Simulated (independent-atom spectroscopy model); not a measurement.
**X-ray reflectivity of Be / Nb₂O₅ / Si**

Simulated: specular X-ray reflectivity by Parratt recursion with Névot-Croce roughness and Henke factors; no beam divergence or background; θ is the grazing angle of incidence, not 2θ. Photon energy 8047.8 eV; layers from the top.

```tsv
layer	density (g/cm³)	thickness (nm)	roughness of its top (nm)
Be	1.67	7.63	0.56
Nb₂O₅	4.27	7.23	0.65
Si	2.33	substrate	0.41
```

(θ (°), log₁₀ R): (0.100, 0.00), (0.150, -0.01), (0.200, -0.02), (0.250, -0.31), (0.300, -0.79), (0.350, -1.30), (0.400, -1.60), (0.450, -1.73), (0.500, -1.90), (0.550, -2.21), (0.600, -2.66), (0.650, -3.20), (0.700, -3.28), (0.750, -3.19), (0.800, -3.26), (0.850, -3.50), (0.900, -3.75), (0.950, -3.71), (1.000, -3.59), (1.050, -3.58), (1.100, -3.73), (1.150, -4.06), (1.200, -4.62), (1.250, -5.00), (1.300, -4.68), (1.350, -4.56), (1.400, -4.67), (1.450, -4.93), (1.500, -5.06), (1.550, -4.88), (1.600, -4.74), (1.650, -4.76), (1.700, -4.96), (1.750, -5.39), (1.800, -6.40), (1.850, -6.40), (1.900, -5.76), (1.950, -5.64), (2.000, -5.78), (2.050, -6.05), (2.100, -6.10), (2.150, -5.90), (2.200, -5.78), (2.250, -5.83), (2.300, -6.07), (2.350, -6.56), (2.400, -7.47), (2.450, -7.00), (2.500, -6.64), (2.550, -6.60), (2.600, -6.76), (2.650, -7.01), (2.700, -7.04), (2.750, -6.88), (2.800, -6.80), (2.850, -6.88), (2.900, -7.11), (2.950, -7.50), (3.000, -7.78), (3.050, -7.62)

The reflectivity stays below one half from 0.25° on. Away from its ends the grid shows 9 minima deeper than 0.02 in log₁₀ R, and log₁₀ R is -7.6 at 3.05°.
